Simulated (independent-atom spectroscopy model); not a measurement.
# ZrN: X-ray fluorescence

Material: ZrN, density 7.09 g/cm³ (nominal value). Calculated with the Sherman equation for a thick sample under monochromatic light: primary fluorescence only, ideal detector. Only a fixed set of main lines is modelled (Kα, Kβ; from Sc Lℓ, Lη, Lα, Lβ1-4,6,15, Lγ1-3; from Gd Mα and Mβ, which are rough), and Siegbahn partners within 80 eV are merged at their weighted mean. Lines under 1 keV or 0.3 % are left out.

Input settings:

```yaml
task: "xrf"
elements: ["Zr", "N"]
counts: [1, 1]
density: 7.09   # g/cm^3
photon_energy: 30.0   # keV
incidence_angle: 45   # deg
take_off_angle: 45   # deg
```

Conditions: 30 keV photons, incidence 45°, take-off 45° from the surface.

```
energy (keV)  assignment  relative intensity  depth (μm)
       2.042    Zr Lα1,2                0.31         1.3
      15.691      Zr Kα2                51.9          25
      15.775      Zr Kα1               100.0          25
      17.662    Zr Kβ1,3                28.4          28
      17.969      Zr Kβ2                 4.1          29
```

The depth is the 1/e sampling depth of each line in this geometry.

No peak is listed for N: its lines are not excited, lie outside the range or fall under the cut.
